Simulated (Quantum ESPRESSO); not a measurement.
**Kohn-Sham bands of SiC (zinc blende)**

```xyz
2
Lattice="0.0000 2.1770 2.1770 2.1770 0.0000 2.1770 2.1770 2.1770 0.0000" Properties=species:S:1:pos:R:3 pbc="T T T"
Si    -1.0885    -1.0885    -1.0885
C      0.0000     0.0000     0.0000
```

Cell from Materials Project (mp-8062), symmetrised, no further relaxation. COD (Crystallography Open Database) has the formula in 5 space groups, this one among them (matched by group alone). Level: PBEsol, no spin polarisation, no spin-orbit coupling; pw.x of Quantum ESPRESSO at 66 Ry with PseudoDojo potentials, 10×10×10 k-points, Wannier90. Density: 12×12×12 mesh, cold smearing 0.01 Ry.

The lattice is scaled uniformly by ε, fractional positions fixed; Kohn-Sham values from pw.x, the row at -2.0 % withheld:

```tsv
ε (%)	gap (eV)	width of the top valence group (eV)	direct gap at Γ (eV)	direct gap at K (eV)
-4.0	1.119	9.338	7.649	5.912
-2.0	?	?	?	?
0.0	1.236	8.625	6.202	5.625
2.0	1.287	8.300	5.517	5.482
4.0	1.331	7.999	4.853	5.339
```

Question: Fit y = y₀ + bε + cε² to the rows at -4.0, 0 and 4.0 %, check it on the fourth row, and predict the withheld one.

Answer: 
- gap (eV): b = (1.331 − 1.119)/8 = 0.0265, c = (1.331 + 1.119 − 2×1.236)/32 = -0.00069. Check at 2.0 %: 1.286 for 1.287. Prediction 1.180; the run gives 1.182.
- width of the top valence group (eV): b = (7.999 − 9.338)/8 = -0.1674, c = (7.999 + 9.338 − 2×8.625)/32 = 0.00272. Check at 2.0 %: 8.301 for 8.300. Prediction 8.971; the run gives 8.969.
- direct gap at Γ (eV): b = (4.853 − 7.649)/8 = -0.3495, c = (4.853 + 7.649 − 2×6.202)/32 = 0.00306. Check at 2.0 %: 5.515 for 5.517. Prediction 6.913; the run gives 6.914.
- direct gap at K (eV): b = (5.339 − 5.912)/8 = -0.0716, c = (5.339 + 5.912 − 2×5.625)/32 = 0.00003. Check at 2.0 %: 5.482 for 5.482. Prediction 5.768; the run gives 5.767.
